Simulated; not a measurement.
Input:

ZnS:
```cif
data_S2Zn2
_chemical_formula_sum 'Zn2 S2'
_space_group_name_H-M_alt 'P 1'
_space_group_IT_number 1
_cell_length_a 3.59018
_cell_length_b 3.59018
_cell_length_c 5.88004
_cell_angle_alpha 90.000
_cell_angle_beta 90.000
_cell_angle_gamma 120.000
loop_
_space_group_symop_operation_xyz
  'x, y, z'
loop_
_atom_site_label
_atom_site_type_symbol
_atom_site_fract_x
_atom_site_fract_y
_atom_site_fract_z
_atom_site_occupancy
Zn1 Zn 0.00000 0.00000 0.00000 1
Zn2 Zn 0.00000 0.00000 0.50000 1
S1 S 0.33333 0.66667 0.25000 1
S2 S 0.66667 0.33333 0.75000 1
```

This is the r²SCAN-relaxed structure.

Q: All from plane-wave PAW r²SCAN, unless another level is named. Predict the Bader charges.

A: Zn +1.04, S -1.04 e.

Space group P6_3/mmc (NiAs type). The start of the workflow was typed in or built on a structure type; neither database checked (COD, Materials Project) lists it. It is not the phase usual at ambient conditions (space group No. 186, 216). The r²SCAN relaxation kept the symmetry of its start; whether a distortion lowers the energy is not shown.

Potentials: the earlier of the program's two PAW sets. The files were generated under PBE; for other functionals the program regenerates the frozen cores, and for LDA and PBEsol the local potential too.
